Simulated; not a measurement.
Property card for two-dimensional Ti2CO2

Ti$_{2}$CO$_{2}$:
```
CELL_PARAMETERS angstrom
      3.01398     0.00000     0.00000
     -1.50699     2.61018     0.00000
      0.00000     0.00000    35.00000
ATOMIC_POSITIONS crystal
  O  0.33333 0.66667 0.43718
  Ti 0.66667 0.33333 0.46274
  C  0.00000 0.00000 0.50000
  Ti 0.33333 0.66667 0.53726
  O  0.66667 0.33333 0.56282
```
The layer is periodic in x and y and isolated along z.

Method: the unnamed program at the r²SCAN+D4 level (PAW). Lattice and atoms are relaxed at this level; other levels are named.

Structure:

```json
{
  "In-plane lattice": "a = 3.014 Å",
  "distance_between_the_outermost_nuclei": "4.40 Å"
}
```

Electronic structure:

```json
{
 "band_gap": "0.54 eV (indirect)",
 "valence_band_maximum": "at Γ",
 "conduction_band_minimum": "at M",
 "Ionisation potential (Kohn–Sham)": "5.93 eV",
 "Electron affinity (Kohn–Sham)": "5.39 eV",
 "Electron effective mass, in the valley at M": "0.42 along x, 4.3 along y (mₑ)",
 "Hole effective mass, in the valley at Γ": "band 1: 0.20 mₑ; band 2: 0.13 mₑ",
 "HSE06 gap on the r²SCAN+D4 cell": "1.05 eV",
 "HSE06 ionisation potential": "6.21 eV"
}
```

Charges:

```json
{
 "bader_charges": "O -1.18, Ti +2.08, C -1.80 e"
}
```

Space group P-3m1 (M2XT2 MXene (fcc sites)-type). The layer was typed in or built on a layer type; whether it exists free-standing was not checked. Symmetry was held in the r²SCAN+D4 relaxation; its stability against distortions is not shown here. No spin polarisation was allowed.

Potentials: the later of the program's two PAW sets.
